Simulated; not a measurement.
As:
```xyz
6
Lattice="5.7253 0.0000 0.0000 0.0000 5.7253 0.0000 0.0000 0.0000 32.0000" Properties=species:S:1:pos:R:3 pbc="T T F"
As     0.0000     0.0000    16.0000
As     2.8626     2.8626    16.0000
As     0.8729     3.7355    17.3395
As     4.8524     1.9897    17.3395
As     1.9897     0.8729    14.6605
As     3.7355     4.8524    14.6605
```
Free-standing layer in the xy plane with vacuum along z and no interaction between images.

Relaxed with PBE. Special points in fractions of this cell's reciprocal vectors: M (0.500, 0.500, 0.000); Γ (0.000, 0.000, 0.000); X (0.000, 0.500, 0.000).

Q: List the band energies nearest the Fermi level at these points for plane-wave PAW PBE with spin–orbit coupling.

A: In eV from the Fermi level; about four levels below and three above (degenerate sets whole), none deeper than 8.9 eV; points with the same levels are listed once.

```tsv
k	below	above
M	-0.18 -0.18 -0.18 -0.18	1.20 1.20 1.20 1.20
Γ	-1.16 -1.16 -0.32 -0.32	0.52 0.52 0.68 0.68
X	-1.65 -1.65 -1.62 -1.62	0.23 0.23 0.25 0.25
```

Space group P-42_1m. The layer was typed in or built on a layer type; whether it exists free-standing was not checked. The PBE relaxation kept the symmetry of its start; its stability against distortions is not shown here.

Potentials: the later of the program's two PAW sets.
